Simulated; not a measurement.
Put SnTeO3 in P6/mmm (No. 191): Sn on 1b; Te on 1a; O on 3g.

Theory: DFT PBE, scalar-relativistic, plane waves, PAW. Cutoff 420 eV, Γ-centred mesh, Gaussian smearing, no spin polarisation.

Formation energies are uncorrected and refer to the elements' standard structures at the same level (O₂ as a molecule). The references include grey tin.

Question: Predict the relaxed structure.

Answer:

Space group P6/mmm (No. 191). a = 4.332 Å, b = 4.332 Å, c = 6.045 Å, α = 90.00°, β = 90.00°, γ = 120.00°
| atom | site | symmetry | x | y | z |
| --- | --- | --- | --- | --- | --- |
| Sn | 1b | 6/mmm | 0.0000 | 0.0000 | 0.5000 |
| Te | 1a | 6/mmm | 0.0000 | 0.0000 | 0.0000 |
| O | 3g | mmm | 0.5000 | 0.0000 | 0.5000 |

Sn has 6 O at 2.17 Å and 2 Te at 3.02 Å; around Te lie 2 Sn at 3.02 Å; O has 2 Sn at 2.17 Å and 4 O at 2.17 Å. Another local minimum with the same sites may exist.

Question: And its energy and gap?

Answer: The formation energy is +0.40 eV/atom and the gap on the 12×12×6 mesh of the 5-atom cell is 0 eV (a metal). A positive value: parting into the elements would lower its energy.

The last run used Gaussian smearing of 0.10 eV. Spin–orbit coupling, which can matter for Te, is left out. The reference form of Te is held partly by dispersion forces, which this level lacks. A structure relaxed within its symmetry needn't be a true minimum. Another cell of SnTeO3 relaxed alike, in R3m, lies 1.35 eV/atom lower, so this cell isn't the stable form at this level.

Wall-clock times with 5 atoms in the input, where recorded: PBE single point, 7.5 s; PBE cell relaxation (3 runs), 58 s to 2 min each. They ran on one thread of Intel Xeon at 2.5 GHz (Skylake/Cascade Lake). Launch command: `dft run input.yaml --threads 1 --pin off --max-ram 2560MiB --backend cpu --events-out ev --progress --plain --runs-dir out`. The times give a sense of scale, and aren't a controlled comparison. The hosts were shared with other jobs. The program was a development build.
